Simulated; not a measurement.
BaTiO$_{3}$:
```xyz
5
Lattice="0.0000 2.8291 -2.8395 0.0000 2.8291 2.8395 3.9498 0.0000 0.0000" Properties=species:S:1:pos:R:3 pbc="T T T"
Ba     0.0000     2.8291    -2.8181
Ti     1.9749     2.8291     0.0939
O      1.9749     4.2183     1.3392
O      1.9749     1.4398     1.3392
O      0.0000     2.8291    -0.0684
```

Tensor components refer to the Cartesian frame of this cell.

**Question.** Give the high-frequency dielectric tensor and the Born effective charge tensors of the independent atoms from DFPT, the unnamed program at the PBEsol level (PAW).

**Answer.** 
ε∞:
```
6.35  0.00  0.00
0.00  6.10  0.00
0.00  0.00  5.71
```
Z* of atom 1 (Ba), rows: field, columns: displacement, in e:
```
2.76  0.00  0.00
0.00  2.84  0.00
0.00  0.00  2.80
```
Z* of atom 2 (Ti), rows: field, columns: displacement, in e:
```
6.93  0.00  0.00
0.00  6.48  0.00
0.00  0.00  5.71
```
Z* of atom 3 (O), rows: field, columns: displacement, in e:
```
-2.07   0.00   0.00
 0.00  -3.66  -1.57
 0.00  -1.39  -3.24
```
Z* of atom 5 (O), rows: field, columns: displacement, in e:
```
-5.56   0.00   0.00
 0.00  -2.00   0.00
 0.00   0.00  -2.02
```

Space group Amm2. This is a known low-temperature phase of the composition, computed here at zero pressure and temperature. The cell was relaxed with PBEsol under the symmetry of its start; its stability against distortions is not shown here. No spin polarisation was allowed. Spin–orbit coupling is left out wherever it is not named.

Potentials: the earlier of the program's two PAW sets. The files were generated under PBE; for other functionals the program regenerates the frozen cores, and for LDA and PBEsol the local potential too.
